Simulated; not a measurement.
MgGa2O4 (spinel, Fd-3m), the unnamed program at the r²SCAN level (PAW). The conduction-band minimum lies at Γ, with 1 equivalent valley. Second derivatives d²E/dk² of the lowest band at one valley (eV·Å²), along Cartesian directions:

| direction | d²E/dk² |
|---|---|
| [100] | 25.04 |
| [010] | 25.04 |
| [001] | 25.04 |
| [110] | 25.04 |
| [101] | 25.04 |
| [011] | 25.04 |

Task: Find the principal effective masses, the density-of-states mass and the conductivity mass.

Result: Off-diagonal terms follow from H_xy = H[110] − (H_xx + H_yy)/2, and m*/mₑ = 7.620 eV·Å² over each eigenvalue: 0.30, 0.30, 0.30. One valley's DOS mass (m₁m₂m₃)^(1/3) = 0.30, conductivity mass 3/(Σ 1/mᵢ) = 0.30 mₑ.

Task: What effective density of states Nc follows at 300 K for parabolic valleys?

Result: Nc = 2.509e19 × 1 × (0.30)^(3/2) ≈ 4.1e18 cm⁻³.

Task: With the computed static dielectric constant 9.60 (mean of the diagonal), estimate a hydrogenic donor's binding energy and radius.

Result: E = 13.606 eV × 0.30/9.60² ≈ 44 meV; a = 0.529 Å × ε/m* ≈ 17 Å. Semilocal masses tend to be too small where the gap is.

Symmetry was held in the r²SCAN relaxation; of distortions, only those at the zone centre were tested. Scalar-relativistic: spin–orbit coupling is off unless named, which matters more the heavier the elements.

Potentials: the later of the program's two PAW sets.
